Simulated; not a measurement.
## BeBMo: course of a relaxation

The calculation used DFT PBE, scalar-relativistic, plane waves, PAW. Settings: 420 eV cutoff, 15×15×14 k-mesh, Gaussian smearing of 0.10 eV, no spin polarisation.

What was changed in TaBeB: Ta → Mo on all its sites, cell and atoms relaxed.

Input:

```yaml
crystal:
  lattice:
    - [3.1578667427, 0.0, 0.0]
    - [-1.5789333714, 2.734792821, 0.0]
    - [0.0, 0.0, 3.1598169567]
  atoms:
    - { symbol: Mo, position: [0.3333333333, 0.6666666667, 0.0] }
    - { symbol: Be, position: [0.6666666667, 0.3333333333, 0.5] }
    - { symbol: B, position: [0.0, 0.0, 0.5] }
basis:
  ecutwfc: 420
kpoints:
  mp_grid: { grid: [15, 15, 14] }
hamiltonian:
  xc: pbe
scf:
  occupations: { method: gaussian, width: 0.1 }
output:
  forces: true
  stress: true
  eigenvalues: true
relax:
  adjacent_minimum: "off"
  f_tol: 0.01
  max_steps: 60
  cell: { stress_tol: 0.1 }
```

F is the free energy. Steps run on the plane waves of an earlier cell, but the last one, and at times one on the way, on a freshly chosen basis, so a repeated geometry can differ a little in energy.

Steps:

```
step F − F(1) (eV) largest force component (eV/Å) V (Å³/atom) P (GPa)
   1         0.0000                           0.000        9.096     7.41
   2        -0.0557                           0.000        9.212     3.82
   3        -0.0641                           0.000        9.344     0.07
   4        -0.0641                           0.000        9.346     0.00
   5        -0.0648                           0.000        9.346     0.02
```

Relaxed structure:

```yaml
crystal:
  lattice:
    - [3.23575, 0.00000, 0.00000]
    - [-1.61788, 2.80224, 0.00000]
    - [0.00000, 0.00000, 3.09224]
  atoms:
    - { symbol: Mo, position: [0.33333, 0.66667, 0.00000] }
    - { symbol: Be, position: [0.66667, 0.33333, 0.50000] }
    - { symbol: B, position: [0.00000, 0.00000, 0.50000] }
```

It takes space group P-6m2 (No. 187, hexagonal). The conventional cell has a = 3.236 Å, b = 3.236 Å, c = 3.092 Å, α = 90.00°, β = 90.00°, γ = 120.00°. Around Mo (site symmetry -6m2) lie 6 Be at 2.42 Å and 6 B at 2.42 Å. Around Be (site symmetry -6m2) lie 3 B at 1.87 Å. B (site symmetry -6m2) has 3 Be at 1.87 Å as nearest neighbours.

The run converged. The run took roughly 50 core-seconds.